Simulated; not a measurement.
SiS₂:
```
CELL_PARAMETERS angstrom
     -2.70675     4.77539     2.76340
      2.70675    -4.77539     2.76340
      2.70675     4.77539    -2.76340
ATOMIC_POSITIONS crystal
  S  0.11940 0.21679 0.33620
  S  0.88060 0.78321 0.66380
  S  0.61940 0.28321 0.90261
  S  0.38060 0.71679 0.09739
  Si 0.75000 0.75000 0.00000
  Si 0.25000 0.25000 0.00000
```

Tensor components refer to the Cartesian frame of this cell.

Q: Give the high-frequency dielectric tensor and the Born effective charge tensors of the independent atoms from DFPT, DFT-PBE+D3(BJ) with PAW potentials.

A: 
ε∞:
```
3.67  0.00  0.00
0.00  3.86  0.00
0.00  0.00  5.31
```
Z* of atom 1 (S), rows: field, columns: displacement, in e:
```
-0.71  -0.32   0.00
-0.40  -0.74   0.00
 0.00   0.00  -2.13
```
Z* of atom 5 (Si), rows: field, columns: displacement, in e:
```
1.42  0.00  0.00
0.00  1.48  0.00
0.00  0.00  4.27
```

Static charges for comparison (Bader): S1 -1.28, Si5 +2.56 e. Born charges measure polarisation by displacement and can exceed these by far.

Space group Ibam. The PBE+D3(BJ) relaxation kept the symmetry of its start; phonons on a q-mesh show no instability.

Potentials: the later of the program's two PAW sets.
